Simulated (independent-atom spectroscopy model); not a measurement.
**Photoelectron survey of NaBe₄SbO₇**

Material: NaBe₄SbO₇, density 4.169 g/cm³ (from a DFT-relaxed cell). Simulated without chemical shifts from Dirac-Slater cross sections, dipole angular factors and TPP-2M paths; analyser transmission is flat. The TPP-2M gap parameter is set to 0, which shortens the paths if the solid is an insulator. At this photon energy non-dipole terms are ignored and TPP-2M is extrapolated. Listed are full shells bound by more than 14 eV, with kinetic energy above 150 eV and area above 1 % of the strongest (a doublet is listed only if both partners pass the cuts on binding and kinetic energy, and then whole if its stronger partner passes 1 %); Auger lines and the 2s levels of N, O and F are left out, and shallow levels are bands in real solids.

Conditions: photon energy 9251.7 eV, 60° between source and analyser.

```tsv
binding energy (eV)	assignment	relative intensity
95.6	Sb 4p	7.4
153.2	Sb 4s	4.5
528.2	Sb 3d5/2	5.6
532.0	O 1s	15.5
537.5	Sb 3d3/2	4.1
766.4	Sb 3p3/2	24.1
812.7	Sb 3p1/2	13.9
940.0	Sb 3s	19.7
1070.8	Na 1s	8.0
4132.0	Sb 2p3/2	100.0
4380.0	Sb 2p1/2	56.1
4698.0	Sb 2s	58.2
```

Problem. How do the shares of the listed intensity compare with the atomic fractions?

Solution. Sb: 92.6 % of the intensity, 7.7 % of the atoms; O: 4.9 % of the intensity, 53.8 % of the atoms; Na: 2.5 % of the intensity, 7.7 % of the atoms. Subshell cross sections and mean free paths differ from peak to peak. No peak is listed for Be (not excited, outside the range or under the cut).
